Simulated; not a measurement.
Input file for the program:

Input:
```yaml
crystal:
  lattice:
    - [3.4060400915, 0.0, 0.0]
    - [-1.7030200457, 2.9497172455, 0.0]
    - [0.0, 0.0, 7.7183035873]
  atoms:
    - { symbol: Be, position: [0.5, 0.0, 0.0] }
    - { symbol: Be, position: [0.0, 0.5, 0.3333333333] }
    - { symbol: Be, position: [0.5, 0.5, 0.6666666667] }
    - { symbol: S, position: [0.5, 0.0, 0.5] }
    - { symbol: S, position: [0.0, 0.5, 0.8333333333] }
    - { symbol: S, position: [0.5, 0.5, 0.1666666667] }
kpoints:
  mp_grid: { grid: [9, 9, 4] }
  band_path:
    path:
      - [[0.0, 0.0, 0.0], [0.5, 0.0, 0.0], [0.3333333333, 0.3333333333, 0.0], [0.0, 0.0, 0.0], [0.0, 0.0, 0.5], [0.5, 0.0, 0.5], [0.3333333333, 0.3333333333, 0.5], [0.0, 0.0, 0.5]]  # Γ-M-K-Γ-A-L-H-A
      - [[0.5, 0.0, 0.5], [0.5, 0.0, 0.0]]  # L-M
      - [[0.3333333333, 0.3333333333, 0.5], [0.3333333333, 0.3333333333, 0.0]]  # H-K
      - [VBM, CBM]
    npoints: 12
basis: { xc_grid: 2 }
hamiltonian:
  xc: pbe
  dispersion: d3bj
  pseudopotentials: { paw: { folder: ./paw }, kind: paw }
scf:
  n_extra_bands: 12
  convergence: { dr2_threshold: 0.0000000001 }
  occupations: { method: fixed }
checkpoint: { write: static.run }
output:
  forces: true
  stress: true
  eigenvalues: true
  cutoff_correction: 700 eV
  dos:
    e_range: [-15.0, 12.0]
    de: 0.05
    nscf_kmesh: { grid: [14, 14, 6] }
    projected: { site_lists: { cell: [Be, S] } }
```

Output (shortened):

```
Pseudopotential: Be, paw, valence charge 2
Pseudopotential: S, paw, valence charge 6
Functional definition: PBE
Crystal: 6 atoms, lattice volume = 77.545 Å³
Basis set: ecut = 420 eV, 1513 PW (Γ), exchange–correlation on 48×48×108 points (8 copies of the dense FFT grid, shifted against one another)
Bands: 24, of which v1, the nominal top of the filled ones, is band 12 counted from 1 (11 counted from 0)
Symmetry: 12 space group operations
Space group: P6422 (ITA 181), of the structure as read, at distance tolerance 4.3e-5 Å
k-points: 36 of 324 (time reversal used)
SCF iter   1: F=—  HF=-2991.145100 eV  |F-HF|=—  |Δ(HF+E_count)|=         —  Δρ=4.23e-2  dr2=1.14e0  ethr=3.10e-3  ⟨swp⟩=5.9  Hψ=4372  notcnv=0  defer=334
preconditioner: auto → none
SCF iter   2: F=—  HF=-2990.932603 eV  |F-HF|=—  |Δ(HF+E_count)|=   2.12e-1  Δρ=1.98e-2  dr2=2.06e-1  ethr=3.10e-3  ⟨swp⟩=2.6  Hψ=1432  notcnv=0  defer=342
SCF iter   3: F=—  HF=-2990.916678 eV  |F-HF|=—  |Δ(HF+E_count)|=   1.59e-2  Δρ=4.51e-3  dr2=2.38e-2  ethr=8.60e-4  ⟨swp⟩=3.0  Hψ=1114  notcnv=0  defer=356
SCF iter   4: F=—  HF=-2990.910544 eV  |F-HF|=—  |Δ(HF+E_count)|=   6.13e-3  Δρ=9.78e-4  dr2=6.45e-4  ethr=9.90e-5  ⟨swp⟩=2.0  Hψ=1054  notcnv=0  defer=359
SCF iter   5: F=—  HF=-2990.910715 eV  |F-HF|=—  |Δ(HF+E_count)|=   1.72e-4  Δρ=2.32e-4  dr2=5.15e-5  ethr=2.69e-6  ⟨swp⟩=2.0  Hψ=1157  notcnv=0  defer=359
SCF iter   6: F=—  HF=-2990.910774 eV  |F-HF|=—  |Δ(HF+E_count)|=   5.86e-5  Δρ=7.75e-6  dr2=1.88e-8  ethr=2.15e-7  ⟨swp⟩=2.0  Hψ=979  notcnv=0  defer=210
SCF iter   7: F=—  HF=-2990.910777 eV  |F-HF|=—  |Δ(HF+E_count)|=   3.42e-6  Δρ=2.38e-6  dr2=3.05e-9  ethr=7.82e-11  ⟨swp⟩=3.1  Hψ=1596  notcnv=0  defer=206
SCF iter   8: F=-2990.910777 eV  HF=-2990.910777 eV  |F-HF|=1.55e-11  |Δ(HF+E_count)|=  2.83e-10  Δρ=3.03e-7  dr2=5.71e-11  ethr=1.00e-12  ⟨swp⟩=11.5  Hψ=6683  notcnv=0
SCF 1 converged in 8 iterations: F = -2990.910777 eV  dr2 = 5.71e-11
NSCF: frozen V_eff on 28 k-points
NSCF: frozen V_eff on 28 k-points
NSCF: frozen V_eff on 28 k-points
NSCF: frozen V_eff on 18 k-points
NSCF: frozen V_eff on 8 k-points
NSCF: frozen V_eff on 8 k-points
NSCF: frozen V_eff on 14 k-points
NSCF: frozen V_eff on 2 k-points
NSCF: frozen V_eff on 14 k-points
NSCF: frozen V_eff on 10 k-points
NSCF: frozen V_eff on 26 k-points
NSCF: frozen V_eff on 7 k-points
NSCF: frozen V_eff on 124 k-points
NSCF: frozen V_eff on 96 k-points
SCF converged after 8 iterations
Free energy (F): -2990.910777 eV
Harris-Foulkes:  -2990.910777 eV  (|F-HF|=1.55e-11)
Internal energy: -2990.910777 eV  (E = F + TS)
E sigma→0 (E₀):  -2990.910777 eV
Estimated correction to a cutoff of 700 eV: -0.001766 eV
Fermi energy:    7.116496 eV
--- Per-component energies (eV) ---
  E_band       = 34.256036
  E_kinetic    = 383.183269
  E_local      = -293.662716  (includes V_loc(G=0)·N_el)
  E_nonlocal   = 114.620505
  E_hartree    = 88.148934
  E_xc         = -329.801855
  E_vxc        = -312.839626  (∫ρ·V_xc dr)
  E_paw        = -2002.128501  (= ΣΔE_a)
  E_vpaw       = -33.343206  (= ΣTr[D̂ρ^β])
  E_aug_tail   = -0.000002  (compensation charges beyond the density's cutoff)
  E_ewald      = -949.277325
  E_disp       = -1.993086  (pairwise vdW)
  E_smearing   =  0.000000  (= −TS)
  E_closure    =  0.000000  (closes the sum)
  Σ components = -2990.910777   (vs F -2990.910777, Δ=0.00e0)
  [band-id]    e_kinetic+e_local+e_nonlocal+2·e_hartree+e_vxc+e_vpaw+e_augmentation_tail = 34.256093   (vs E_band 34.256036, Δ=5.78e-5)
--- Forces (eV/Å), atoms counted from 1 ---
  atom   1  Be     0.00000000     0.00000000     0.00000000
  atom   2  Be     0.00000000     0.00000000     0.00000000
  atom   3  Be     0.00000000     0.00000000     0.00000000
  atom   4  S      0.00000000     0.00000000     0.00000000
  atom   5  S      0.00000000     0.00000000     0.00000000
  atom   6  S      0.00000000     0.00000000     0.00000000
  max |Σ_I F_I| component: 1.27e-17 eV/Å
--- Stress (GPa, compression-positive) ---
       -0.001331       0.000000       0.000000
        0.000000      -0.001331       0.000000
        0.000000       0.000000      -0.004872
  P = ⅓ Tr σ = -0.0025 GPa (-0.025 kbar)
--- Band table (eV; the first three rows and the last of 36) ---
  k-point 0: bands = ["-7.6316", "-6.0536", "-6.0536", "2.1504", "2.1504", "4.3554", "5.9273", "5.9273", "6.4456", "6.4456", "6.8081", "7.1165", "11.1929", "11.1929", "12.1828", "12.9920", "12.9920", "14.3259", "14.3259", "15.0768", "15.1237", "15.1237", "15.1810", "16.0310"]
  k-point 1: bands = ["-7.5212", "-6.6862", "-5.4530", "0.9696", "3.6772", "4.4675", "5.3063", "6.3956", "6.4977", "6.5367", "6.5662", "6.7640", "10.7937", "11.8072", "12.3823", "12.4496", "13.9038", "13.9222", "14.2504", "14.4483", "14.8419", "15.3109", "15.7961", "16.2159"]
  k-point 2: bands = ["-7.1972", "-7.1972", "-5.1821", "0.4985", "4.7949", "4.7949", "5.2583", "5.2583", "6.3816", "6.6564", "6.6564", "6.7449", "10.6580", "12.3003", "12.3881", "12.3881", "13.3806", "14.2249", "14.6148", "14.6148", "15.1431", "15.1431", "15.2076", "15.2076"]
  k-point 35: bands = ["-5.5453", "-4.8769", "-4.8769", "0.8787", "1.5831", "1.5831", "2.5648", "2.5648", "3.7543", "3.7543", "4.3934", "5.8206", "11.5603", "12.1210", "13.1218", "13.1218", "13.2759", "13.2759", "14.8003", "15.3354", "16.0688", "16.0688", "17.8750", "17.8750"]
```

Cost: very roughly 30 core-seconds on shared cores.

Space group P6_422. The start of the workflow was typed in or built on a structure type; neither database checked (COD, Materials Project) lists it. COD files the formula under space group No. 216, so this cell is another polymorph or a model. Its standing as an ambient phase is unchecked. The PBE+D3(BJ) relaxation kept the symmetry of its start; whether a distortion lowers the energy is not shown.

Potentials: the earlier of the program's two PAW sets.

The program is a plane-wave DFT code.
